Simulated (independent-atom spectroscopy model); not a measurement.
**X-ray reflectivity of VO₂ / GaAs**

Simulated: specular X-ray reflectivity by Parratt recursion with Névot-Croce roughness and Henke factors; no beam divergence or background; θ is the grazing angle of incidence, not 2θ. Photon energy 8047.8 eV; layers from the top.

```
layer  density (g/cm³)  thickness (nm)  roughness of its top (nm)
  VO₂             4.56            3.31                       0.91
 GaAs             5.32       substrate                       0.56
```

(θ (°), log₁₀ R): (0.100, -0.02), (0.150, -0.03), (0.200, -0.04), (0.250, -0.06), (0.300, -0.14), (0.350, -0.99), (0.400, -1.46), (0.450, -1.81), (0.500, -2.10), (0.550, -2.35), (0.600, -2.58), (0.650, -2.79), (0.700, -2.98), (0.750, -3.15), (0.800, -3.32), (0.850, -3.47), (0.900, -3.62), (0.950, -3.77), (1.000, -3.91), (1.050, -4.05), (1.100, -4.20), (1.150, -4.34), (1.200, -4.49), (1.250, -4.64), (1.300, -4.80), (1.350, -4.96), (1.400, -5.13), (1.450, -5.31), (1.500, -5.50), (1.550, -5.70), (1.600, -5.91), (1.650, -6.13), (1.700, -6.37), (1.750, -6.62), (1.800, -6.88), (1.850, -7.15), (1.900, -7.42), (1.950, -7.66), (2.000, -7.83), (2.050, -7.93), (2.100, -7.98), (2.150, -8.01), (2.200, -8.05), (2.250, -8.10), (2.300, -8.17), (2.350, -8.26), (2.400, -8.35), (2.450, -8.47), (2.500, -8.59), (2.550, -8.72), (2.600, -8.87)

The reflectivity stays below one half from 0.35° on. Away from its ends the grid shows no minima deeper than 0.02 in log₁₀ R, and log₁₀ R is -8.9 at 2.6°.
